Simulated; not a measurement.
# Formation energy of zincblende-structured ThP

Computed with an electronic-structure code (plane waves, PAW, 420 eV cutoff): PBEsol, scalar-relativistic, no spin polarisation, 8×8×8 k-mesh, Gaussian smearing of 0.05 eV. The datasets are the program's generated set soft_2.

The start was a prototype's sites filled with these elements. The Crystallography Open Database lists the compound in space group Fm-3m (rock salt), so this is a trial structure.

It takes space group F-43m (No. 216, cubic). The conventional cell has a = 6.374 Å, b = 6.374 Å, c = 6.374 Å, α = 90.00°, β = 90.00°, γ = 90.00°. Th (site symmetry -43m) is surrounded by 4 P at 2.76 Å. P (site symmetry -43m) has 4 Th at 2.76 Å as nearest neighbours. (Shells end 15 % past the nearest neighbour.)

The elements were computed in their standard states with the same datasets, cutoff and functional (metals past bismuth relaxed, though not below 94.5 % of their measured volumes, the rest of the way estimated from pressure and bulk modulus). Absolute energies hang on the potentials; compare differences alone.

Energy of the relaxed cell (2 atoms, smearing extrapolated to zero): -13797.461 eV. Elements, in eV/atom: Th -13056.138, P -740.037.

**Question.** What is the formation energy?

**Answer.** [-13797.461 − (1 × -13056.138 + 1 × -740.037)] / 2 = -0.64 eV/atom, or -62 kJ per mole of atoms.

The value is for 0 K, without zero-point energy. A negative value shows stability against the elements alone, not against other compounds or structures.

The calculation's cell holds 17 valence electrons, an odd number. Without magnetic order each band takes two, so one stays part-filled and the crystal must be a metal. (Only strong correlation, outside this picture, could make a Mott insulator of it.) A formal count (Th⁴⁺, P³⁻) leaves 1 electron a formula unit beyond the anions' closed shells. It goes into the bands above the anion p states, which fits the metal found.

Scalar-relativistic only: spin–orbit splittings of the heavy atoms' levels are missing. Spin polarisation wasn't tried.

Timing: 5 of the runs behind this (PBEsol single point; inputs of 2 atoms) took 1.6 to 5.8 s of wall time each (median 1.7 s), on 4 threads (processor not recorded). The program was a development build.
